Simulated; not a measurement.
PS:
```
CELL_PARAMETERS angstrom
      3.47629     0.00000     0.00000
      0.00000     4.20900     0.00000
      0.00000     0.00000    41.00000
ATOMIC_POSITIONS crystal
  P  0.00000 0.93159 0.53642
  P  0.50000 0.56841 0.53642
  P  0.00000 0.06841 0.46358
  P  0.50000 0.43159 0.46358
  S  0.00000 0.99326 0.58753
  S  0.50000 0.50674 0.58753
  S  0.00000 0.00674 0.41247
  S  0.50000 0.49326 0.41247
```
Free-standing layer in the xy plane with vacuum along z and no interaction between images.

In-plane strain on the r²SCAN+D4-relaxed layer, atoms relaxed; r²SCAN+D4 (plane waves, PAW). Strained cells keep their symmetry and size, so buckling under compression is not allowed; words on stability below refer to the unstrained layer.

```csv
strain x / y (%),ΔE (meV/atom),tension xx (N/m),tension yy (N/m),thickness (Å),work function (eV)
-2 / -2,8.4,-4.26,-3.25,7.12,4.24
-1 / 0,0.9,-1.53,-0.54,7.18,4.40
0 / -1,0.6,-0.55,-1.04,7.16,4.40
0 / 0,0.0,0.00,0.00,7.18,4.46
0 / 1,[?],[?],[?],[?],[?]
1 / 0,0.8,1.40,0.54,7.18,4.52
2 / 2,[?],[?],[?],[?],[?]
4 / 4,28.4,6.10,4.84,7.25,4.94
```

### Question
What belongs in the gaps?

### Answer

- 0 / 1, ΔE (meV/atom): 0.6
- 0 / 1, tension xx (N/m): 0.51
- 0 / 1, tension yy (N/m): 1.03
- 0 / 1, thickness (Å): 7.20
- 0 / 1, work function (eV): 4.52
- 2 / 2, ΔE (meV/atom): 7.7
- 2 / 2, tension xx (N/m): 3.52
- 2 / 2, tension yy (N/m): 2.86
- 2 / 2, thickness (Å): 7.20
- 2 / 2, work function (eV): 4.71

Space group Pmna (capped phosphorene-type). The layer was typed in or built on a layer type; whether it exists free-standing was not checked. Symmetry was held in the r²SCAN+D4 relaxation; whether a distortion lowers the energy is not shown.

Potentials: the later of the program's two PAW sets.
